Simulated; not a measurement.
The relaxed structure here is a generated cell of TiC: the first start was made by placing the elements on the sites of a structure type, and the end was not matched to a known phase here, so it may be hypothetical. Known forms of TiC include space group No. 225.

A relaxed structure of TiC. Space group P6₃/mmc (No. 194), NiAs type. Method: r2SCAN (plane waves to 500 eV, PAW, scalar-relativistic).

Space group P6₃/mmc (No. 194); a = 3.0409 Å, b = 3.0409 Å, c = 5.3594 Å, α = 90.00°, β = 90.00°, γ = 120.00°

```csv
atom,site,symmetry,x,y,z
Ti,2a,-3m.,0.0000,0.0000,0.0000
C,2c,-6m2,0.3333,0.6667,0.2500
```

```json
{
  "volume_per_atom": "10.73 Å³",
  "band_gap": "zero (metallic)",
  "Density of states at the Fermi level": "about 0.23 states/eV/atom (0.05 eV Fermi–Dirac broadening, 18×18×9 k-mesh)",
  "shortest_distances": "C–Ti 2.21 Å; Ti–Ti 2.68 Å; C–C 3.04 Å",
  "k-mesh": "18×18×9"
}
```

Band energies at high-symmetry points (eV from the Fermi level; labels of this space group; no spin-orbit coupling), from −5 eV up to 1.0 eV:

```json
[
 {"point": "Γ", "energies": "-2.37 -2.37 -1.07"},
 {"point": "M", "energies": "-3.63 -2.62 -2.50 -1.51 -0.91 0.41"},
 {"point": "K", "energies": "-4.15 -4.15 -3.92 -2.64 -2.64 -0.65"},
 {"point": "A", "energies": "-2.99 -2.99 -1.25 -1.25 -1.25 -1.25"},
 {"point": "L", "energies": "-4.64 -4.64 -2.17 -2.17 -1.52 -1.52 0.81 0.81"},
 {"point": "H", "energies": "-4.12 -4.12 -2.67 -2.67 -2.39 -2.39"}
]
```

No spin polarisation in the result.

The run could not lose the symmetry of its start: the end is stationary, and may be a saddle point rather than a minimum.

It was reached from a disturbed copy of a Pmma (No. 51) cell, against which it lies -0.41 eV/atom.
